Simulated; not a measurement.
CuCl:
```yaml
crystal:
  lattice:
    - [0.00000, 2.67871, 2.67871]
    - [2.67871, 0.00000, 2.67871]
    - [2.67871, 2.67871, 0.00000]
  atoms:
    - { symbol: Cu, position: [0.00000, 0.00000, 0.00000] }
    - { symbol: Cl, position: [0.75000, 0.75000, 0.75000] }
```

x, y and z are the axes in which the lattice vectors are written.

**Question.** Give the high-frequency dielectric tensor and the Born effective charge tensors of the independent atoms from DFPT, the unnamed program at the r²SCAN level (PAW).

**Answer.** 
ε∞:
```
4.50  0.00  0.00
0.00  4.50  0.00
0.00  0.00  4.50
```
Z* of atom 1 (Cu), rows: field, columns: displacement, in e:
```
1.03  0.00  0.00
0.00  1.03  0.00
0.00  0.00  1.03
```
Z* of atom 2 (Cl), rows: field, columns: displacement, in e:
```
-1.03   0.00   0.00
 0.00  -1.03   0.00
 0.00   0.00  -1.03
```

Static charges for comparison (Bader): Cu1 +0.64, Cl2 -0.64 e. Born charges measure polarisation by displacement and can exceed these by far.

Space group F-43m (zinc blende). Symmetry was held in the r²SCAN relaxation. No spin polarisation was allowed.

Potentials: the earlier of the program's two PAW sets. The files were generated under PBE; for other functionals the program regenerates the frozen cores, and for LDA and PBEsol the local potential too.
